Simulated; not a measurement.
Given:

NbRu:
Space group P4/mmm (No. 123); a = b = 3.058 Å, c = 3.418 Å, α = β = γ = 90.00°

```tsv
atom	site	symmetry	x	y	z
Nb	1a	4/mmm	0.0000	0.0000	0.0000
Ru	1d	4/mmm	0.5000	0.5000	0.5000
```

This is the PBE-relaxed structure.

All from PBE in a plane-wave PAW code, unless another level is named. Estimate the bulk modulus (Birch–Murnaghan fit).

234 GPa.

Next, the highest zone-centre frequency?

18.4 meV.

The first step of the workflow began from a Materials Project structure, measured or hypothetical; the Crystallography Open Database files this formula in space group No. 123, but the cells were not matched. Whether it is the stable phase at ambient conditions was not checked. Symmetry was held in the PBE relaxation; of distortions, only those at the zone centre were tested. The run is not spin-polarised. Axis ratios of metals converge slowly with the k-mesh, so a and c are less sure than the volume.

Potentials: the later of the program's two PAW sets.
